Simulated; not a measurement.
Phonons of a relaxed structure of InAs by density-functional perturbation theory (low response-accuracy setting, no LO–TO term) at Γ and zone-boundary points with q components 0 or ½ of the primitive reciprocal vectors. Level of theory: PBE (plane waves to 420 eV, PAW, scalar-relativistic). Γ-centred k-mesh 10×10×10, Fermi–Dirac smearing 0.05 eV. The values are rounded to 5 cm⁻¹; in metals and narrow-gap cells they move by 10 % and more with mesh and smearing.

```
InAs
1.0
    0.00000     3.09316     3.09316
    3.09316     0.00000     3.09316
    3.09316     3.09316     0.00000
As In
1 1
Cartesian
  4.63974   4.63974   4.63974
  0.00000   0.00000   0.00000
```

Space group F-43m (No. 216), zinc blende type.

```csv
q,wavenumbers (cm⁻¹; i marks imaginary)
Γ,"0 (×3), 200 (×3)"
"L (½, 0, 0)","40 (×2), 145, 190, 200 (×2)"
"X (½, ½, 0)","50 (×2), 160, 185, 200 (×2)"
```

Problem. What do these wavenumbers say about the structure?

Solution. No instability shows at these points (nothing beyond 15i cm⁻¹, the threshold used here). Other wavevectors were not sampled, so this does not prove stability.

No spin polarisation in the result.
